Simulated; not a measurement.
Co2WTe4:
```xyz
7
Lattice="5.6722 0.0000 0.0000 0.0000 5.6722 0.0000 0.0000 0.0000 32.0000" Properties=species:S:1:pos:R:3 pbc="T T F"
W      0.0000     0.0000    16.0000
Co     2.8361     0.0000    16.0000
Co     0.0000     2.8361    16.0000
Te     4.2030     4.2030    17.5424
Te     1.4691     1.4691    17.5424
Te     4.2030     1.4691    14.4576
Te     1.4691     4.2030    14.4576
```
The run is spin-polarised; directions of the spins, atom by atom: 0 ↑ ↓ 0 0 0 0.
Free-standing layer in the xy plane with vacuum along z and no interaction between images.

Relaxed with PBE. Special points in fractions of this cell's reciprocal vectors: M (0.500, 0.500, 0.000); Γ (0.000, 0.000, 0.000); X (0.000, 0.500, 0.000).

### Question
List the band energies nearest the Fermi level at these points for the unnamed program at the PBE level (PAW).

### Answer
In eV from the Fermi level; about four levels below and three above (degenerate sets whole), none deeper than 8.9 eV; points with the same levels are listed once.

| k | below | above |
|---|---|---|
| M ↑ | -1.22 -1.20 -1.09 -0.86 | 0.11 0.25 0.66 |
| Γ ↑ | -1.35 -1.30 -0.73 -0.11 | 0.26 0.47 0.91 |
| X ↑ | -1.05 -0.73 -0.34 -0.20 | 0.35 1.43 1.50 |
| X ↓ | -1.17 -1.17 -1.10 -1.04 -0.70 | 0.05 0.12 0.27 |

Space group P-42m (Cu2WS4-type). The layer was typed in or built on a layer type; whether it exists free-standing was not checked. The cell was relaxed with PBE under the symmetry of its start, as lowered by the spin order; its stability against distortions is not shown here. The final state is antiferromagnetic, not a proven ground state. The program gave a warning on the electronic state, which may not be the lowest. No Hubbard U is applied. Point labels and valley counts follow the cell and symmetry of the run, lower than the named group. Spin–orbit coupling is left out wherever it is not named.

Potentials: the later of the program's two PAW sets.
